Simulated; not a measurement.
Computed with an electronic-structure code, not measured. Plane-wave DFT: an element X is put into a periodic supercell of the crystal below and the atoms relax. X is one of the candidates, and is told by the neutral defect's formation energy over the elements (uncorrected), its moments where the run had spin, and its relaxed neighbours, eight at most.

```
cell
1.0
    -2.1432    2.1432    5.3016
     2.1432   -2.1432    5.3016
     2.1432    2.1432   -5.3016
Cu Ga La
1 3 1
Direct
  0.2500 0.7500 0.5000
  0.6194 0.6194 0.0000
  0.3806 0.3806 0.0000
  0.7500 0.2500 0.5000
  0.0000 0.0000 0.0000
```

| quantity | value |
| --- | --- |
| host atoms in supercell | 25 |
| functional | PBE |
| wave cutoff | 420 eV |
| k mesh | 3, 3, 3 |
| k shift | 0, 0, 0 mesh steps |
| gaussian smearing | 0.05 eV |
| start displacement | 0 angstrom |
| electrons started on | no chosen atoms |
| candidate elements | F, Na, Br, Sr, Nb, Pb |
| found formation energy | 2.344 eV |
| found largest move from host sites | 0.038 angstrom |

```tsv
supercell vector	supercell times a (host cell vectors)	supercell times b (host cell vectors)	supercell times c (host cell vectors)
A	1	2	2
B	-2	0	-1
C	1	-1	1
```

```json
{"change element": "X", "change kind": "on La", "change place a (host cell vectors)": "-1", "change place b (host cell vectors)": "0", "change place c (host cell vectors)": "0"}
```

```tsv
found neighbour element	found neighbour distance (angstrom)
Ga	3.254
Ga	3.254
Ga	3.254
Ga	3.254
Ga	3.263
Ga	3.263
Ga	3.263
Ga	3.263
```

Task: Which element is X?

Result: Na.

Caveats: the atoms kept the symmetry of the start, so a distorted state could lie lower; the supercell is small.

Wall time of the runs: PBE single point (25 atoms), 20 s; PBE cell relaxation (5 atoms), 31 s; PBE relaxation (25 atoms), 35 s. They ran on 8 threads of Arm Neoverse V2. Launch command: `dft run input.yaml --threads 8 --pin off --max-ram 14336MiB --backend cpu --events-out ev --progress --plain --runs-dir out`. The times give a sense of scale, and aren't a controlled comparison. The machines were shared, so the times are rough. The program was a development build.
